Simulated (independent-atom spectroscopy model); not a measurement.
**Ion backscattering of NaHgPO₄**

Material: NaHgPO₄, density 5.643 g/cm³ (from a DFT-relaxed cell). Calculated for a thin film: kinematic factor at the mean atomic weight, Rutherford cross section in the laboratory frame with L'Ecuyer screening, area = atoms × cross section. Energy loss, isotope splitting and nuclear resonances are left out, resolution is ideal, and atoms about as light as the ion give no peak.

Conditions: 1.5 MeV ⁴He ions, scattering angle 150°.

| energy (keV) | assignment | relative intensity | kinematic factor | cross section (b/sr) |
| --- | --- | --- | --- | --- |
| 577 | O | 3.7 | 0.3848 | 0.151 |
| 778 | Na | 1.8 | 0.5185 | 0.303 |
| 923 | P | 3.5 | 0.6156 | 0.577 |
| 1392 | Hg | 100.0 | 0.9282 | 16.5 |

Question: How do the shares of the listed intensity compare with the atomic fractions?

Answer: Hg: 91.8 % of the intensity, 14.3 % of the atoms; O: 3.4 % of the intensity, 57.1 % of the atoms; P: 3.2 % of the intensity, 14.3 % of the atoms; Na: 1.7 % of the intensity, 14.3 % of the atoms. The Rutherford cross section grows roughly as Z².
